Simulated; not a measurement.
Input file for the unnamed code:

Unnamed-code input:
```yaml
crystal:
  lattice:
    - [7.6631990503, 0.0, 0.0]
    - [-3.8315995251, 6.6365250518, 0.0]
    - [0.0, 0.0, 2.9262578967]
  atoms:
    - { symbol: Si, position: [0.2310994417, 0.8249964308, 0.75] }
    - { symbol: Si, position: [0.7689005583, 0.1750035692, 0.25] }
    - { symbol: Si, position: [0.4061030109, 0.2310994417, 0.25] }
    - { symbol: Si, position: [0.5938969891, 0.7689005583, 0.75] }
    - { symbol: Si, position: [0.1750035692, 0.4061030109, 0.75] }
    - { symbol: Si, position: [0.8249964308, 0.5938969891, 0.25] }
    - { symbol: N, position: [0.3333333333, 0.6666666667, 0.75] }
    - { symbol: N, position: [0.6666666667, 0.3333333333, 0.25] }
    - { symbol: N, position: [0.9691719184, 0.6699997248, 0.75] }
    - { symbol: N, position: [0.0308280816, 0.3300002752, 0.25] }
    - { symbol: N, position: [0.2991721936, 0.9691719184, 0.25] }
    - { symbol: N, position: [0.7008278064, 0.0308280816, 0.75] }
    - { symbol: N, position: [0.3300002752, 0.2991721936, 0.75] }
    - { symbol: N, position: [0.6699997248, 0.7008278064, 0.25] }
kpoints:
  mp_grid: { grid: [4, 4, 9] }
  band_path:
    path:
      - [[0.0, 0.0, 0.0], [0.5, 0.0, 0.0], [0.3333333333, 0.3333333333, 0.0], [0.0, 0.0, 0.0], [0.0, 0.0, 0.5], [0.5, 0.0, 0.5], [0.3333333333, 0.3333333333, 0.5], [0.0, 0.0, 0.5]]  # Γ-M-K-Γ-A-L-H-A
      - [[0.5, 0.0, 0.5], [0.5, 0.0, 0.0]]  # L-M
      - [[0.3333333333, 0.3333333333, 0.5], [0.3333333333, 0.3333333333, 0.0]]  # H-K
      - [VBM, CBM]
    npoints: 7
basis: { xc_grid: 2 }
hamiltonian:
  xc: pbe
  pseudopotentials: { paw: { folder: ./paw }, kind: paw }
scf:
  n_extra_bands: 28
  convergence: { dr2_threshold: 0.0000000001 }
  occupations: { method: fixed }
checkpoint: { write: static.run }
output:
  forces: true
  stress: true
  eigenvalues: true
  cutoff_correction: 700 eV
  dos:
    e_range: [-15.0, 12.0]
    de: 0.05
    nscf_kmesh: { grid: [7, 7, 14] }
    projected: { site_lists: { cell: [N, Si] } }
```

Output (shortened):

```
Pseudopotentials: kind: paw
Pseudopotential: Si, paw, valence charge 4
Pseudopotential: N, paw, valence charge 5
Functional definition: PBE
Crystal: 14 atoms, lattice volume = 148.821 Å³
Basis set: ecut = 420 eV, 2907 PW (Γ), exchange–correlation on 108×108×40 points (8 copies of the dense FFT grid, shifted against one another)
Bands: 60, of which v1, the nominal top of the filled ones, is band 32 counted from 1 (31 counted from 0)
Symmetry: 12 space group operations
Space group: P63/m (ITA 176), of the structure as read, at distance tolerance 5.3e-5 Å
k-points: 20 of 144
Initial density: superposition of atomic densities (chi_scale 0.1, normalization cell, long waves kept (reshape's long-wave potential 0.01 eV rms))
Initial wavefunctions: pseudopotential atomic-orbital guess
Eigensolver: davidson
Functional: x = pbe(κ = 0.804, μ = 0.2195149727645171), c = pbe(β = 0.06672455060314922)
SCF iter   1: F=—  HF=-6912.947977 eV  |F-HF|=—  |Δ(HF+E_count)|=         —  Δρ=1.52e-1  dr2=3.64e1  ethr=3.10e-3  ⟨swp⟩=5.0  Hψ=4511  notcnv=0  defer=497
all-band conjugate gradients solve this SCF's bands
preconditioner: auto → Resta (q_TF=auto, 2.370 Å⁻¹)
SCF iter   2: F=—  HF=-6902.019920 eV  |F-HF|=—  |Δ(HF+E_count)|=    1.09e1  Δρ=4.85e-2  dr2=1.81e0  ethr=3.10e-3  ⟨swp⟩=4.0  Hψ=2637  notcnv=0  defer=500
SCF iter   3: F=—  HF=-6901.833460 eV  |F-HF|=—  |Δ(HF+E_count)|=   1.86e-1  Δρ=2.47e-2  dr2=4.89e-1  ethr=2.83e-3  ⟨swp⟩=1.0  Hψ=1350  notcnv=0  defer=449
SCF iter   4: F=—  HF=-6901.824362 eV  |F-HF|=—  |Δ(HF+E_count)|=   9.10e-3  Δρ=2.13e-3  dr2=6.99e-3  ethr=7.64e-4  ⟨swp⟩=2.0  Hψ=803  notcnv=0  defer=518
SCF iter   5: F=—  HF=-6901.829161 eV  |F-HF|=—  |Δ(HF+E_count)|=   4.80e-3  Δρ=1.60e-3  dr2=3.89e-3  ethr=1.09e-5  ⟨swp⟩=2.5  Hψ=1455  notcnv=0  defer=520
SCF iter   6: F=—  HF=-6901.829041 eV  |F-HF|=—  |Δ(HF+E_count)|=   1.20e-4  Δρ=2.96e-4  dr2=1.62e-4  ethr=6.08e-6  ⟨swp⟩=2.0  Hψ=1327  notcnv=0  defer=520
SCF iter   7: F=—  HF=-6901.829163 eV  |F-HF|=—  |Δ(HF+E_count)|=   1.22e-4  Δρ=6.37e-5  dr2=9.41e-6  ethr=2.54e-7  ⟨swp⟩=2.0  Hψ=1353  notcnv=0  defer=479
SCF iter   8: F=—  HF=-6901.828909 eV  |F-HF|=—  |Δ(HF+E_count)|=   2.54e-4  Δρ=1.42e-5  dr2=3.06e-7  ethr=1.47e-8  ⟨swp⟩=2.0  Hψ=1400  notcnv=0  defer=460
SCF iter  11: F=-6901.828911 eV  HF=-6901.828911 eV  |F-HF|=3.64e-12  |Δ(HF+E_count)|=  3.75e-10  Δρ=6.84e-8  dr2=6.80e-12  ethr=1.00e-12  ⟨swp⟩=17.1  Hψ=9171  notcnv=0
SCF 1 converged in 11 iterations: F = -6901.828911 eV  dr2 = 6.80e-12
NSCF: frozen V_eff on 32 k-points
NSCF: frozen V_eff on 32 k-points
NSCF: frozen V_eff on 32 k-points
NSCF: frozen V_eff on 32 k-points
NSCF: frozen V_eff on 12 k-points
NSCF: frozen V_eff on 26 k-points
NSCF: frozen V_eff on 8 k-points
NSCF: frozen V_eff on 13 k-points
NSCF: frozen V_eff on 9 k-points
NSCF: frozen V_eff on 4 k-points
NSCF: frozen V_eff on 74 k-points
NSCF: frozen V_eff on 72 k-points
SCF converged after 11 iterations
Free energy (F): -6901.828911 eV
Harris-Foulkes:  -6901.828911 eV  (|F-HF|=3.64e-12)
Internal energy: -6901.828911 eV  (E = F + TS)
E sigma→0 (E₀):  -6901.828911 eV
Estimated correction to a cutoff of 700 eV: -0.027300 eV
Fermi energy:    7.999479 eV
--- Per-component energies (eV) ---
  E_band       = 50.514993
  E_kinetic    = 1327.800587
  E_local      = -2044.068295  (includes V_loc(G=0)·N_el)
  E_nonlocal   = 403.914802
  E_hartree    = 722.356998
  E_xc         = -826.262287
  E_vxc        = -905.483327  (∫ρ·V_xc dr)
  E_paw        = -4097.937015  (= ΣΔE_a)
  E_vpaw       = -176.369965  (= ΣTr[D̂ρ^β])
  E_aug_tail   = 0.007233  (compensation charges beyond the density's cutoff)
  E_ewald      = -2387.640934
  E_smearing   =  0.000000  (= −TS)
  E_closure    = 0.000000  (closes the sum)
  Σ components = -6901.828911   (vs F -6901.828911, Δ=0.00e0)
  [band-id]    e_kinetic+e_local+e_nonlocal+2·e_hartree+e_vxc+e_vpaw+e_augmentation_tail = 50.515030   (vs E_band 50.514993, Δ=3.70e-5)
--- Forces (eV/Å), atoms counted from 1 ---
  atom   1  Si    -0.00011159     0.00008918     0.00000000
  atom   2  Si     0.00011159    -0.00008918     0.00000000
  atom   3  Si    -0.00013302    -0.00005205     0.00000000
  atom   4  Si     0.00013302     0.00005205     0.00000000
  atom   5  Si    -0.00002144    -0.00014123     0.00000000
  atom   6  Si     0.00002144     0.00014123     0.00000000
  atom   7  N      0.00000000     0.00000000     0.00000000
  atom   8  N      0.00000000     0.00000000     0.00000000
  atom   9  N      0.00014478    -0.00002992     0.00000000
  atom  10  N     -0.00014478     0.00002992     0.00000000
  atom  11  N      0.00009830     0.00011043     0.00000000
  atom  12  N     -0.00009830    -0.00011043     0.00000000
  atom  13  N     -0.00004648     0.00014034     0.00000000
  atom  14  N      0.00004648    -0.00014034     0.00000000
  max |Σ_I F_I| component: 1.73e-18 eV/Å
--- Stress (GPa, compression-positive) ---
       -0.000932       0.000002       0.000000
       -0.000002      -0.000932       0.000000
        0.000000       0.000000       0.004925
  P = ⅓ Tr σ = 0.0010 GPa (0.010 kbar)
  The stress holds the Pulay correction. Without it, at fixed plane waves, as pw.x and ABINIT print it: P = -0.2408 GPa
  The stress includes an estimate of the error left by incomplete SCF convergence (largest component  0.0000 GPa; it does not cover the PAW one-centre terms).
--- Band table (eV; the first three rows and the last of 20) ---
  k-point 0: bands = ["-10.0413", "-8.6220", "-8.6220", "-7.9940", "-7.8532", "-7.8532", "-6.6430", "-6.3424", "-0.0118", "-0.0118", "0.0700", "0.7422", "0.7422", "2.2775", "2.2775", "3.1583", "3.4990", "4.0176", "4.0176", "4.1697", "4.1697", "4.7380", "4.7380", "4.7825", "5.2615", "6.5038", "6.5038", "6.7623", "6.7623", "7.5735", "7.6263", "7.8296", "12.2790", "12.5956", "12.8026", "12.8026", "13.0940", "13.0940", "13.8594", "15.3225", "15.8477", "15.8477", "16.6047", "17.4062", "17.4062", "17.6442", "17.6442", "17.6850", "18.3727", "18.3727", "18.4501", "18.4501", "19.1902", "19.1902", "19.2679", "19.4098", "20.0991", "20.0991", "20.3156", "20.3156"]
  k-point 1: bands = ["-9.8958", "-8.4910", "-8.4910", "-7.8928", "-7.7407", "-7.7407", "-6.5862", "-6.3214", "0.0062", "0.0062", "0.1654", "0.7661", "0.7661", "2.3301", "2.3301", "2.8781", "3.1662", "3.6020", "3.6020", "3.6693", "3.6693", "4.6001", "4.6586", "4.6586", "4.7908", "6.4743", "6.4743", "6.7907", "6.7907", "7.0711", "7.2169", "7.9945", "13.1194", "13.1846", "13.4951", "13.4951", "13.5693", "13.5693", "14.1087", "15.3887", "15.7185", "15.7185", "16.9273", "17.1295", "17.1295", "17.1399", "17.1399", "17.3147", "17.5348", "17.5348", "18.3520", "18.3520", "18.8000", "19.1492", "19.1492", "19.4173", "20.4083", "20.4083", "20.8306", "20.8306"]
  k-point 2: bands = ["-9.4727", "-8.1188", "-8.1188", "-7.6190", "-7.4350", "-7.4350", "-6.4465", "-6.3091", "-0.1213", "-0.1213", "0.4244", "0.6321", "0.6321", "1.6809", "2.3270", "2.3270", "2.7571", "2.7571", "2.7991", "3.0670", "3.0670", "3.7618", "4.4529", "4.6193", "4.6193", "6.1126", "6.3904", "6.3904", "6.6010", "6.7562", "6.7562", "7.9995", "13.7835", "13.7835", "14.1880", "14.6663", "14.6663", "14.7134", "15.0056", "15.4729", "15.5113", "15.5113", "15.8876", "15.8876", "16.4494", "16.9785", "16.9785", "17.0645", "17.0645", "17.4625", "18.1023", "18.2189", "18.2189", "19.1709", "19.1709", "19.9443", "20.2289", "20.8464", "20.8464", "21.1380"]
  k-point 19: bands = ["-7.8192", "-7.5966", "-7.2835", "-7.0129", "-6.8852", "-6.7536", "-6.3677", "-6.3337", "-1.0703", "-0.9518", "-0.6702", "-0.3246", "-0.0562", "0.2648", "1.1852", "1.7597", "1.9886", "2.2548", "3.0407", "3.2216", "3.4425", "3.5232", "3.6733", "3.9701", "5.2035", "5.3048", "6.1407", "6.2021", "6.5178", "6.6634", "6.8838", "7.0901", "12.7801", "12.9744", "13.5192", "13.7102", "14.1277", "14.3343", "14.4275", "14.6182", "14.7953", "15.0763", "15.5801", "15.7003", "16.8218", "17.0129", "17.8245", "17.9735", "18.0869", "18.1651", "18.5757", "18.9232", "19.4144", "19.4956", "20.0349", "20.3028", "20.3306", "20.4125", "21.5644", "21.9093"]
  band table: 60 of 60 bands, residual norms ≤ 1.0e-3 eV
```

Cost: about 110 core-seconds (a rough figure) on shared cores.

Space group P6_3/m. The cell was relaxed with PBE under the symmetry of its start.

Potentials: the earlier of the program's two PAW sets.

The unnamed code is a plane-wave DFT program.
